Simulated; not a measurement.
Crystals of one structure type (anti-fluorite) and one family of elements, relaxed and computed with DFT-PBEsol with PAW potentials.

| crystal | K_Hill (GPa) | G_Hill (GPa) |
|---|---|---|
| Cs2Se | 13.7 | 5.4 |
| K2Te | 14.3 | 7.0 |
| K2Se | 17.4 | ? |
| K2S | 20.0 | 10.1 |
| Li2Te | 27.2 | 18.8 |
| K2O | 30.9 | 14.2 |
| Na2O | 48.4 | 32.0 |

Problem. Fit a straight line to ln G against ln K and predict the withheld value.

Solution. Least squares on the 6 shown rows: ln G = 1.31 × ln K + (-1.624), with a scatter of 15.3 %. For K2Se this gives 8.3. The run itself gave 8.8, a miss of 5.7 % of that.

Standing as an ambient phase not checked: Cs2Se, anti-fluorite; K2Te, anti-fluorite; K2Se, anti-fluorite. All cells were relaxed under the symmetry of their starts (and spin orders); stability against distortions was not tested throughout. Spin–orbit coupling is left out wherever it is not named.

Potentials: the later of the program's two PAW sets.
